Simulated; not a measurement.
CdTe:
```xyz
4
Lattice="4.5835 0.0000 0.0000 -2.2917 3.9694 0.0000 0.0000 0.0000 7.5153" Properties=species:S:1:pos:R:3 pbc="T T T"
Cd     0.0000     2.6463     0.0021
Cd     2.2917     1.3231     3.7597
Te     0.0000     2.6463     2.8162
Te     2.2917     1.3231     6.5738
```

Relaxed with PBEsol. Special points in fractions of this cell's reciprocal vectors: Γ (0.000, 0.000, 0.000); M (0.500, 0.000, 0.000); K (0.333, 0.333, 0.000); A (0.000, 0.000, 0.500); L (0.500, 0.000, 0.500); H (0.333, 0.333, 0.500).

### Question
List the band energies nearest the valence-band maximum at these points for DFT-PBEsol with spin–orbit coupling with PAW potentials.

### Answer
In eV from the valence-band maximum; about four levels below and three above (degenerate sets whole), none deeper than 8.9 eV; points with the same levels are listed once.

```csv
k,below,above
Γ,-0.05 -0.05 0.00 0.00,0.41 0.41 1.28 1.28
M,-1.79 -1.79 -1.01 -1.01,2.07 2.07 2.35 2.35
K,-2.33 -2.33 -2.16 -1.94 -1.94,2.97 2.97 3.45
A,-0.44 -0.44 -0.44 -0.44,1.68 1.68 1.68 1.68
L,-1.50 -1.50 -1.50 -1.50,1.91 1.91 1.91 1.91
H,-1.52 -1.52 -1.38 -1.38,2.50 2.50 2.60 2.60
```

Space group P6_3mc (wurtzite). The workflow started from a Materials Project entry (that database holds measured and hypothetical structures alike); the Crystallography Open Database copy checked does not list it. It is not the phase usual at ambient conditions (space group No. 216). The cell was relaxed with PBEsol under the symmetry of its start; whether a distortion lowers the energy is not shown.

Potentials: the earlier of the program's two PAW sets. The files were generated under PBE; for other functionals the program regenerates the frozen cores, and for LDA and PBEsol the local potential too.
